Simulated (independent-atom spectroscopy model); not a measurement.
# X-ray reflectivity of C / SnO₂ / InP / WO₃ / GaAs

Calculated: specular X-ray reflectivity by Parratt recursion with Névot-Croce roughness and Henke factors; no beam divergence or background; θ is the grazing angle of incidence, not 2θ. Photon energy 8047.8 eV; layers from the top.

| layer | density (g/cm³) | thickness (nm) | roughness of its top (nm) |
| --- | --- | --- | --- |
| C | 1.91 | 28.6 | 0.61 |
| SnO₂ | 6.02 | 40 | 0.47 |
| InP | 4.17 | 40.8 | 0.41 |
| WO₃ | 6.37 | 2.35 | 0.76 |
| GaAs | 5.32 | substrate | 0.12 |

| θ (°) | log₁₀ R |
| --- | --- |
| 0.06 | 0.00 |
| 0.07 | 0.00 |
| 0.08 | 0.00 |
| 0.09 | 0.00 |
| 0.1 | 0.00 |
| 0.11 | 0.00 |
| 0.12 | 0.00 |
| 0.13 | 0.00 |
| 0.14 | 0.00 |
| 0.15 | 0.00 |
| 0.16 | 0.00 |
| 0.17 | 0.00 |
| 0.18 | 0.00 |
| 0.19 | 0.00 |
| 0.2 | -0.01 |
| 0.21 | -0.01 |
| 0.22 | -0.03 |
| 0.23 | -0.09 |
| 0.24 | -0.13 |
| 0.25 | -0.10 |
| 0.26 | -0.08 |
| 0.27 | -0.08 |
| 0.28 | -0.09 |
| 0.29 | -0.12 |
| 0.3 | -0.17 |
| 0.31 | -0.25 |
| 0.32 | -0.35 |
| 0.33 | -0.44 |
| 0.34 | -0.57 |
| 0.35 | -0.69 |
| 0.36 | -0.74 |
| 0.37 | -0.76 |
| 0.38 | -0.87 |
| 0.39 | -1.15 |
| 0.4 | -1.38 |
| 0.41 | -1.40 |
| 0.42 | -1.52 |
| 0.43 | -1.72 |
| 0.44 | -1.84 |
| 0.45 | -1.84 |
| 0.46 | -1.91 |
| 0.47 | -2.10 |
| 0.48 | -1.96 |
| 0.49 | -1.67 |
| 0.5 | -1.58 |
| 0.51 | -1.66 |
| 0.52 | -1.78 |
| 0.53 | -1.90 |
| 0.54 | -2.17 |
| 0.55 | -2.67 |
| 0.56 | -2.77 |
| 0.57 | -2.56 |
| 0.58 | -2.49 |
| 0.59 | -2.44 |
| 0.6 | -2.43 |
| 0.61 | -2.42 |
| 0.62 | -2.32 |
| 0.63 | -2.27 |
| 0.64 | -2.43 |
| 0.65 | -2.66 |

The reflectivity stays below one half from 0.32° on. Away from its ends the grid shows 3 minima deeper than 0.02 in log₁₀ R, and log₁₀ R is -2.7 at 0.65°. Above the critical angle this step would barely resolve the fastest fringes.
